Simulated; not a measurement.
Here is the system:

Cu₃N in space group Pm-3m (No. 221; N on 1a, Cu on 3d), a = 3.8190 Å, b = 3.8190 Å, c = 3.8190 Å, α = 90.00°, β = 90.00°, γ = 90.00°.

This is the HSE06-relaxed structure.

Question: All from the unnamed program at the HSE06 level (PAW), unless another level is named. Predict the band gap.

Answer: 0.97 eV (indirect).

Question: What about the smallest direct gap on the standard path?

Answer: 1.70 eV.

Question: What about the conduction-band minimum?

Answer: at M (3 equivalent valleys).

Question: What about the valence-band maximum?

Answer: at R.

The cell keeps a stress of up to 0.2 GPa. The cell was relaxed with HSE06 under the symmetry of its start. No spin polarisation was allowed. The volume moved by 25 % from the start of the relaxation. The hybrid was solved on a coarse mesh, the path and, where they were found, the r²SCAN edge points; its band edges are the extreme levels among these.

Potentials: the later of the program's two PAW sets.
